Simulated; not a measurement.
# Relaxing YRu2Pb2

Computed with an electronic-structure code, DFT r2SCAN, scalar-relativistic, plane waves, PAW. Settings: 500 eV cutoff, 12×12×12 k-mesh, Gaussian smearing of 0.10 eV, no spin polarisation.

What was changed in YSi2Ru2: Si → Pb on all its sites, cell and atoms relaxed.

Spin–orbit coupling is left out, which can shift energies with elements as heavy as these.

Command:

```bash
dft run input.yaml --threads 1 --pin off --max-ram 2560MiB --backend cpu --events-out ev --progress --plain --runs-dir out
```

Input:

```yaml
crystal:
  lattice:
    - [-2.2875328794, 2.2875328794, 5.4296131233]
    - [2.2875328794, -2.2875328794, 5.4296131233]
    - [2.2875328794, 2.2875328794, -5.4296131233]
  atoms:
    - { symbol: "Y", position: [0.0, 0.0, 0.0] }
    - { symbol: Pb, position: [0.3677489889, 0.3677489889, 0.0] }
    - { symbol: Pb, position: [0.6322510111, 0.6322510111, 0.0] }
    - { symbol: Ru, position: [0.75, 0.25, 0.5] }
    - { symbol: Ru, position: [0.25, 0.75, 0.5] }
basis:
  ecutwfc: 500
kpoints:
  mp_grid: { grid: [12, 12, 12] }
hamiltonian:
  xc: r2scan
scf:
  occupations: { method: gaussian, width: 0.1 }
output:
  forces: true
  stress: true
  eigenvalues: true
relax:
  adjacent_minimum: "off"
  f_tol: 0.01
  max_steps: 60
  cell: { stress_tol: 0.1 }
```

F is the free energy. Steps run on the plane waves of an earlier cell, but the last one, and at times one on the way, on a freshly chosen basis, so a repeated geometry can differ a little in energy.

Steps:

```csv
step,F − F(1) (eV),largest force component (eV/Å),V (Å³/atom),P (GPa)
1,0.0000,0.050,22.730,0.00
2,0.0000,0.091,22.687,0.01
3,-0.0003,0.006,22.718,-0.01
4,-0.0003,0.006,22.718,-0.01
```

Relaxed structure:

```xyz
5
Lattice="-2.2857 2.2857 5.4356 2.2857 -2.2857 5.4356 2.2857 2.2857 -5.4356" Properties=species:S:1:pos:R:3 pbc="T T T"
Y     0.0000    0.0000    0.0000
Pb    0.0000    0.0000    4.0014
Pb    0.0000    0.0000    6.8697
Ru    0.0000    2.2857    2.7178
Ru    2.2857    0.0000    2.7178
```

Symmetry: I4/mmm, No. 139, tetragonal system. The conventional cell has a = 4.571 Å, b = 4.571 Å, c = 10.871 Å, α = 90.00°, β = 90.00°, γ = 90.00°. Y (site symmetry 4/mmm) is surrounded by 10 Pb at 3.54 to 4.00 Å and 8 Ru at 3.55 Å. Around Pb (site symmetry 4mm) lie 4 Ru at 2.62 Å and 1 Pb at 2.87 Å. Around Ru (site symmetry -4m2) lie 4 Pb at 2.62 Å.

The run converged. It took 5.4 min on 1 thread of Arm Neoverse V2 (shared host), peak memory 1.4 GiB.